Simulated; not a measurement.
Given:

NdSe:
```
NdSe
1.0
    0.00000     3.05356     3.05356
    3.05356     0.00000     3.05356
    3.05356     3.05356     0.00000
Nd Se
1 1
Direct
  0.00000   0.00000   0.00000
  0.50000   0.50000   0.50000
```
The run started spin-polarised and ended ferromagnetic.

This is the r²SCAN-relaxed structure.

Question: All from r²SCAN in a plane-wave PAW code, unless another level is named. Predict the electronic character.

Answer: metallic (no gap).

Question: Give the density of states at the Fermi level.

Answer: 1.5 states/eV per atom (mean over ±0.08 eV).

Space group Fm-3m (rock salt). The workflow started from a Materials Project entry (that database holds measured and hypothetical structures alike); the Crystallography Open Database files this formula in space group No. 225, but the cells were not matched. Whether it is the stable phase at ambient conditions was not checked. The cell keeps stress components of up to 0.2 GPa, shear included: the electronic state reached has lower than cubic symmetry. Symmetry was held in the r²SCAN relaxation; whether a distortion lowers the energy is not shown. Spin order of the final state: ferromagnetic, the only order run, not a proven ground state. The cell computed holds one magnetic atom, so no antiferromagnetic order was within reach. The 4f shell is in the valence, and the state reached may lie above the lowest one. Other orbital occupations within this spin state were not tried. No Hubbard U is applied. The compound may be a true metal, but semilocal functionals without U, or a wrong spin order, can also close a gap. Scalar-relativistic: spin–orbit coupling is off unless named, which matters more the heavier the elements.

Potentials: the later of the program's two PAW sets.
